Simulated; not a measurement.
**Swapping elements in the structure of AlGaN₂**

Method: DFT LDA, scalar-relativistic, plane waves, PAW. Run with 420 eV cutoff, 8×8×6 k-mesh, Gaussian smearing of 0.02 eV, no spin polarisation.

Starting point, cell and atoms relaxed:

Space group P-4m2 (No. 115). a = 3.115 Å, b = 3.115 Å, c = 4.384 Å, α = 90.00°, β = 90.00°, γ = 90.00°
| atom | site | symmetry | x | y | z |
| --- | --- | --- | --- | --- | --- |
| Al | 1c | -4m2 | 0.5000 | 0.5000 | 0.5000 |
| Ga | 1a | -4m2 | 0.0000 | 0.0000 | 0.0000 |
| N | 2g | 2mm. | 0.5000 | 0.0000 | 0.7401 |

Each substitution replaces an element on all its sites; cell and atoms are then relaxed within the symmetry of the start. The crystals needn't be the stable forms of their compositions. Mesh and smearing follow each crystal's size and gap, and all runs are without spin polarisation. Gaps are Kohn–Sham gaps over the whole zone.

Spin-orbit coupling is left out, which matters for the bands and energies of heavy elements.

Q: Rank these by volume per atom, smallest first.
A. AlGaN2 (the start)
B. AlBP2 (Ga→B, N→P)
C. AlGaAs2 (N→As)
D. AlSbN2 (Ga→Sb)
E. AlBiN2 (Ga→Bi)

A: A (10.64 Å³), D (13.61 Å³), E (14.47 Å³), B (15.39 Å³), C (22.15 Å³).

Cost: 7 of the runs behind this (inputs of 4 atoms) took 16 to 54 s of wall time each (median 30 s), on one thread of Intel Xeon Platinum 8488C (Sapphire Rapids) or virtual AMD Turin (Zen 5). The hosts were shared, and the program was a development build.
